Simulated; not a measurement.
### Question
SiO2 in space group P6_222 (No. 180; Si on 3c, O on 6j) is relaxed with plane-wave PAW r²SCAN. What lattice parameters of the conventional cell result?

### Answer
a = 5.059 Å, c = 5.541 Å.

### Question
Is it a metal or does it have a gap at this level?

### Answer
A gap of 6.29 eV, indirect.

This is a known high-temperature phase of the composition, computed here at zero pressure and temperature. The cell was relaxed with r²SCAN under the symmetry of its start; its stability against distortions is not shown here.

Potentials: the later of the program's two PAW sets.
